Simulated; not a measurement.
PtSe2 (fluorite or antifluorite type, Fm-3m) under volume change, HSE06 (plane waves, PAW), scaled uniformly.

| V (Å³/atom) | E − E(relaxed) (meV/atom) | P (GPa) |
|---|---|---|
| 18.238 | 73.9 | 14.37 |
| 18.840 | 30.8 | 8.73 |
| 19.441 | 7.2 | 3.98 |
| 20.042 | 0.0 | -0.03 |
| 20.643 | 6.6 | -3.40 |
| 21.245 | 24.8 | -6.23 |
| 21.846 | 52.7 | -8.59 |

Problem. What does a third-order Birch–Murnaghan fit give for V₀, B₀ and B′?

Solution. V₀ = 20.04 Å³/atom, B₀ = 122 GPa, B′ = 4.7.

A made-up cell: these elements were put on the sites of a structure type; neither database checked (COD, Materials Project) lists it. COD files the formula under space group No. 164, so this cell is another polymorph or a model. Its standing as an ambient phase is unchecked. The HSE06 relaxation kept the symmetry of its start; its stability against distortions is not shown here. No spin polarisation was allowed. The hybrid run found no gap, on a coarse k-mesh. Scalar-relativistic: spin–orbit coupling is off unless named, which matters more the heavier the elements.

Potentials: the later of the program's two PAW sets.
